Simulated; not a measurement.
The start is a database structure of Al2Au (Materials Project). Cell shape, volume and atoms are optimised at zero target pressure with PBE (plane waves to 420 eV, PAW, scalar-relativistic). The first steps use a coarse 9×9×9 k-mesh.

Starting cell:
```yaml
crystal:
  lattice:
    - [0.00000, 3.00233, 3.00233]
    - [3.00233, 0.00000, 3.00233]
    - [3.00233, 3.00233, 0.00000]
  atoms:
    - { symbol: Al, position: [0.25000, 0.25000, 0.25000] }
    - { symbol: Al, position: [0.75000, 0.75000, 0.75000] }
    - { symbol: Au, position: [0.00000, 0.00000, 0.00000] }
```

### Question
How large is the pressure on the unrelaxed cell, and of which sign?

### Answer
+3.1 GPa (positive: the cell is compressed).

### Question
By how much does the energy per atom fall from start to end?

### Answer
Under 0.01 eV/atom.

### Question
How does the volume change?

### Answer
+2.8 %, from 18.04 to 18.55 Å³/atom.

### Question
How do the shortest distances between atoms change?

### Answer
The closest pairs of elements (up to four, under 3.6 Å), start → end: Al–Au 2.60 → 2.62 Å; Al–Al 3.00 → 3.03 Å.

### Question
What band gap does the relaxed structure have at this level?

### Answer
Zero (metallic).

The space group stays Fm-3m (No. 225) (the run could not lower it); the end is AFLOW prototype AB2_cF12_225_a_c (C1, as in CaF2), with 3 atoms in the primitive cell. Final values are on a 13×13×13 k-mesh of the relaxed cell. No spin polarisation in the result.

The run could not lose the symmetry of its start.

All atoms sit on sites fixed by symmetry, so only the cell could relax.
